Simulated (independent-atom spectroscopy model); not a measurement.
**X-ray reflectivity of CdTe / VO₂ / WSe₂ / MgO**

Simulated: specular X-ray reflectivity by Parratt recursion with Névot-Croce roughness and Henke factors; no beam divergence or background; θ is the grazing angle of incidence, not 2θ. Photon energy 8047.8 eV; layers from the top.

| layer | density (g/cm³) | thickness (nm) | roughness of its top (nm) |
| --- | --- | --- | --- |
| CdTe | 5.37 | 5.35 | 0.31 |
| VO₂ | 4.26 | 15.8 | 0.38 |
| WSe₂ | 8.48 | 22.6 | 0.66 |
| MgO | 3.58 | substrate | 0.46 |

(θ (°), log₁₀ R): (0.070, -0.02), (0.090, -0.03), (0.110, -0.04), (0.130, -0.04), (0.150, -0.05), (0.170, -0.06), (0.190, -0.07), (0.210, -0.09), (0.230, -0.11), (0.250, -0.13), (0.270, -0.17), (0.290, -0.24), (0.310, -0.48), (0.330, -2.05), (0.350, -0.43), (0.370, -0.40), (0.390, -0.79), (0.410, -2.33), (0.430, -1.89), (0.450, -2.37), (0.470, -1.31), (0.490, -1.16), (0.510, -1.41), (0.530, -1.89), (0.550, -1.85), (0.570, -1.84), (0.590, -2.36), (0.610, -3.52), (0.630, -2.14), (0.650, -1.92), (0.670, -2.08), (0.690, -2.45), (0.710, -2.43), (0.730, -2.24), (0.750, -2.35), (0.770, -2.92), (0.790, -4.34), (0.810, -2.84), (0.830, -2.61), (0.850, -2.78), (0.870, -3.17), (0.890, -2.98), (0.910, -2.72), (0.930, -2.75), (0.950, -3.17), (0.970, -5.00), (0.990, -3.51), (1.010, -3.11), (1.030, -3.17), (1.050, -3.53)

The reflectivity stays below one half from 0.31° on. Away from its ends the grid shows 9 minima deeper than 0.02 in log₁₀ R, and log₁₀ R is -3.5 at 1.05°.
